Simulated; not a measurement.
## Gd, La, Lu sharing the Gd sites of SrGd2Al2O7

Level of theory: PBE+U (Gd 3 eV), collinear spin where a start has a moment, scalar-relativistic; plane waves to 420 eV (PAW set soft_2), k-mesh 4×4×4.

End member SrGd2Al2O7, relaxed:

```
Al Gd O Sr
1.0
     3.74236   -3.74236    0.00000
    -3.74236   -3.74236    0.00000
    -1.87118    1.87118   -9.93372
Al Gd O Sr
4 4 14 2
Direct
  0.90497 0.00000 0.80993
  0.40497 0.50000 0.80993
  0.09503 0.00000 0.19007
  0.59503 0.50000 0.19007
  0.81831 0.50000 0.63662
  0.31831 0.00000 0.63662
  0.18169 0.50000 0.36338
  0.68169 0.00000 0.36338
  0.35443 0.25000 0.20886
  0.85443 0.75000 0.20886
  0.85443 0.25000 0.20886
  0.35443 0.75000 0.20886
  0.14557 0.25000 0.79114
  0.64557 0.75000 0.79114
  0.64557 0.25000 0.79114
  0.14557 0.75000 0.79114
  0.70392 0.50000 0.40784
  0.20392 0.00000 0.40784
  0.29608 0.50000 0.59216
  0.79608 0.00000 0.59216
  0.00000 0.00000 0.00000
  0.50000 0.50000 0.00000
  0.50000 0.00000 0.00000
  0.00000 0.50000 0.00000
```

The end members, relaxed in this structure: Gd: 11.59 Å³ an atom, gap 3.47 eV; La: 12.31 Å³ an atom, gap 2.94 eV; Lu: 11.15 Å³ an atom, gap 4.10 eV. The 4 Gd sites of a small cell are then shared in one or more ways, and cell and atoms relax.

**Question.** Do they mix?

**Answer.** 

| sites taken | mixing energy (meV a mixed site) | volume (Å³ an atom) | volume over the mean of the ends (%) | gap (eV) | gap over the mean of the ends (eV) | moment (μB) |
| --- | --- | --- | --- | --- | --- | --- |
| 2 Gd, 1 La, 1 Lu | -2.1 | 11.75 | 0.8 | 3.79 | 0.30 | 14.0 |

Mixing costs or gains less than 10 meV a site, which is within the noise of k mesh and relaxation, so the sign isn't settled. Ideal mixing entropy is worth up to 28 meV a site at 300 K and 95 meV at 1000 K, so the crystal should mix when hot.

One relaxed mixed cell (Sr2LaGd2LuAl4O14):

```
mixed
1.0
     3.7736   -3.7728   -0.0008
    -3.7530   -3.7521   -0.0010
    -1.8872    1.8840   -9.9574
Al Gd Lu La O Sr
4 2 1 1 14 2
Direct
  0.9080 0.0019 0.8063
  0.4013 0.4982 0.8060
  0.0955 0.0026 0.1796
  0.5910 0.4991 0.1860
  0.8046 0.5095 0.6379
  0.6991 0.0030 0.3647
  0.3455 0.9814 0.6437
  0.1807 0.5000 0.3709
  0.3609 0.2453 0.2151
  0.8503 0.7539 0.1978
  0.8503 0.2483 0.1973
  0.3603 0.7558 0.2137
  0.1404 0.2448 0.7704
  0.6562 0.7515 0.8083
  0.6490 0.2490 0.7951
  0.1422 0.7518 0.7829
  0.7252 0.4924 0.4093
  0.1636 0.0092 0.4267
  0.3412 0.5342 0.6033
  0.7391 0.9793 0.5917
  0.0230 0.0088 0.9955
  0.4757 0.4935 0.9974
  0.5061 0.9990 0.9981
  0.9927 0.5031 0.9974
```

Caveats: open f or d shells may hold a state above the lowest; a small cell repeats its arrangement periodically, so this isn't a truly random crystal; the end members kept the symmetry of the structure while the mixed cells were free to distort, which can lower these; an end member made by putting another element on the site need not exist, and other phases weren't compared; gaps are taken on the k mesh.

Wall time of the runs, where recorded: PBE single point (2 runs, 24 atoms), 4.8 to 9.3 s each; PBE cell relaxation (2 runs, 12 atoms), 21 to 29 s each; PBE+U single point (24 atoms), 29 s; PBE+U cell relaxation (2 runs, 12 to 24 atoms), 1.7 to 15 min each. They ran on 8 threads of Arm Neoverse V2. Launch command: `dft run input.yaml --threads 8 --pin off --max-ram 14336MiB --backend cpu --events-out ev --progress --plain --runs-dir out`. Each time covers all that its run computed. The hosts were shared, and the program was a development build.
